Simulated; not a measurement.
Computed scan of one atom of the cell: ZrSi2 (C49 type, space group Cmcm)

ZrSi2 (C49 type, space group Cmcm)

```xyz
6
Lattice="1.8522 -7.3961 0.0000 1.8522 7.3961 0.0000 0.0000 0.0000 3.6789" Properties=species:S:1:pos:R:3 pbc="T T T"
Si     1.8522    -6.6098     2.7592
Si     1.8522     6.6098     0.9197
Si     1.8522     3.7012     2.7592
Si     1.8522    -3.7012     0.9197
Zr     1.8522    -1.5587     2.7592
Zr     1.8522     1.5587     0.9197
```

In each cell atom 4 (Si, nearest neighbour Si at 2.610 Å; its periodic images, 3.7 Å or more away, move with it) moves by s·(1.000, 0.000, 0.000) (along Cartesian x), the rest being held.

All values below come from PBE (plane waves to 420 eV, PAW, scalar-relativistic). k mesh 10×10×10 (Γ-centred), Fermi-Dirac smearing 0.05 eV. The energy includes the smearing's −TS. Compression counts positive. With partly filled bands, energies and forces of such displacements shift with the k mesh and the smearing. F∥ is the force on the atom along that direction. F⊥ is the part of the force across the line. Relaxed ZrSi2 has the space group of a phase filed in the COD or a table of measured cells, and wasn't matched to it further. ZrSi2 is run without spin polarisation. ZrSi2 was relaxed with its symmetry unable to fall. ΔE is measured from the undisplaced structure.

```tsv
s (Å)	ΔE (meV/cell)	P (GPa)	|F⊥| (eV/Å)	F∥ (eV/Å)
-0.520	765	4.5	1.022	3.337
-0.416	464	2.9	0.649	2.467
-0.312	248	1.7	0.359	1.701
-0.208	106	0.7	0.152	1.051
-0.104	26	0.2	0.031	0.502
0.000	0	0.0	0.010	0.000
0.104	26	0.2	0.031	-0.502
0.208	106	0.7	0.152	-1.051
0.312	248	1.7	0.359	-1.701
0.416	464	2.9	0.649	-2.467
0.520	765	4.5	1.022	-3.337
```

Derived quantities:

The energy at s = 0.520 Å comes out as 765 meV/cell and the force along the line at s = -0.520 Å is 3.34 eV/Å. The force constant k = d²E/ds² at s = 0 (finite differences) comes out as 4.76 eV/Å². Symmetry of the curve: even: the same for both signs. Shape of the curve: a single well with its minimum at or next to zero displacement. Harmonic estimate at the end of the scan: ½ks² = 643 meV/cell against the computed 765 meV/cell, so the well is stiffer than harmonic there.

The 11 points together took around 8 core-minutes (rough).

(For displaced atoms, the force is minus the slope of the energy, and its curvature is a force constant, which sets phonon frequencies.)
